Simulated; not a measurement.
## Ge6MoW2 and its competing phases

Theory: DFT PBE, scalar-relativistic, plane waves, PAW. All cells share a 420 eV cutoff and Γ-centred k meshes spaced at most about 0.3 Å⁻¹ (about 0.25 or finer for metals, 2π included). No spin polarisation.

The zero of energy is the elements' standard structures at the same level; no fitted shifts are applied.

Temperature and zero-point effects are left out. Spin–orbit coupling, which can matter for W, is left out.

The competitors are the elements and 6 reference phases of this chemical system (from databases or known types: Ge2Mo, Ge2W, Ge3Mo5, Ge3W5, GeMo3, MoW), relaxed at the same level; other known phases may be missing.

The candidate was reached from: Mo/W ordered on a cell of Ge2W.

Space group Fmmm (No. 69). a = 4.724 Å, b = 8.288 Å, c = 14.176 Å, α = 90.00°, β = 90.00°, γ = 90.00°
```tsv
atom	site	symmetry	x	y	z
Ge	16m	m..	0.5000	0.8377	0.6665
Ge	8h	m2m	0.5000	0.8378	0.0000
Mo	4a	mmm	0.0000	0.0000	0.0000
W	8i	mm2	0.0000	0.0000	0.6664
```

Problem. Is it stable, and against what?

Solution. Not stable. Its formation energy is 0.000 eV/atom. The lowest competing mixture at this composition is this:

```json
{"phase": "Ge", "space group": "-", "source": "element", "share of atoms": "0.4444", "ΔE_f (eV/atom)": "-0.0032"}
{"phase": "W", "space group": "-", "source": "element", "share of atoms": "0.2222", "ΔE_f (eV/atom)": "0.000"}
{"phase": "Ge2Mo", "space group": "Pnma (No. 62)", "source": "Materials Project", "share of atoms": "0.3333", "ΔE_f (eV/atom)": "-0.162"}
```

The lowest database cell of Ge (-0.0032) lies slightly below the reference, hence the non-zero entry.

The mixture lies at -0.055 eV/atom, and the candidate lies 55 meV/atom above it (56 meV/atom from unrounded values). The candidate matches no cell in the subsets of the Crystallography Open Database and the Materials Project at hand. It is metastable at best. Whether it is a true minimum wasn't tested by phonons.
